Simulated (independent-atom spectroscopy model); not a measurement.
Yb₅Si₃C: calculated X-ray and electron spectroscopy data

Density 7.796 g/cm³ (from a DFT-relaxed cell); formula mass 961 g/mol; mass fractions Yb 90.0 %, Si 8.8 %, C 1.2 %.

**Photoelectron survey.** Peak areas are calculated for a homogeneous solid (computed cross sections, dipole angular factors, TPP-2M paths, tabulated binding energies of the elements, no chemical shifts). The TPP-2M gap parameter is set to 0, which shortens the paths if the solid is an insulator. At this photon energy non-dipole terms are ignored and TPP-2M is extrapolated. Listed are full shells bound by more than 14 eV, with kinetic energy above 150 eV and area above 1 % of the strongest (a doublet is listed only if both partners pass the cuts on binding and kinetic energy, and then whole if its stronger partner passes 1 %); Auger lines and the 2s levels of N, O and F are left out, and shallow levels are bands in real solids.

Conditions: photon energy 9251.7 eV, 60° between source and analyser.

```
binding energy (eV)  assignment  relative intensity
               24.1    Yb 5p3/2                 3.2
               30.3    Yb 5p1/2                 2.0
               52.0       Yb 5s                 2.6
              149.7       Si 2s                 1.2
              182.4    Yb 4d5/2                11.9
              191.2    Yb 4d3/2                 9.1
              339.7    Yb 4p3/2                25.6
              388.7    Yb 4p1/2                15.2
              480.5       Yb 4s                15.5
             1528.0    Yb 3d5/2                54.5
             1576.0    Yb 3d3/2                41.1
             1839.0       Si 1s                15.4
             1950.0    Yb 3p3/2               100.0
             2173.0    Yb 3p1/2                56.9
             2398.0       Yb 3s                50.1
```

**Photon attenuation.** Calculated by the mixture rule from the Elam, Ravel and Sieber tables (narrow beam).

```
hν (keV)  μ/ρ (cm²/g)  half-value layer (mm)  photo (%)  coherent (%)  incoherent (%)
     5.8        307.0                0.00290       98.1           1.9             0.0
    7.54        157.6                0.00564       96.9           3.1             0.0
    15.4        101.0                0.00880       97.6           2.3             0.1
      30        17.52                 0.0507       93.7           5.8             0.5
      40        8.199                  0.108       90.7           8.1             1.2
     100        3.511                  0.253       92.7           4.3             3.1
   140.5        1.476                  0.602       87.4           5.6             7.0
     150        1.254                  0.709       86.0           5.9             8.1
     300       0.2701                   3.29       60.9           7.7            31.5
     511       0.1202                   7.40       35.3           6.2            58.5
```

**Electron mean free paths.** Calculated: TPP-2M for λ, Dirac partial waves of free atoms for elastic scattering, and the effective attenuation length L = λ(1 − 0.738 ω), ω being the single-scattering albedo. The TPP-2M gap parameter is set to 0, which shortens the paths if the solid is an insulator. Both formulas are extrapolated above 2 keV.

TPP-2M valence count per formula unit: 56; free-electron plasmon energy 19.4 eV.

```csv
energy (eV),inelastic λ (nm),elastic (nm),transport (nm),albedo,attenuation length (nm)
300,0.829,0.561,2.69,0.235,0.685
500,1.15,0.744,3.24,0.263,0.931
700,1.46,0.894,4.00,0.268,1.17
1000,1.90,1.09,5.41,0.260,1.54
2000,3.25,1.62,11.4,0.222,2.72
4530,6.29,2.62,32.7,0.162,5.54
5640,7.55,3.00,44.2,0.146,6.73
10000,12.2,4.27,100,0.109,11.2
```
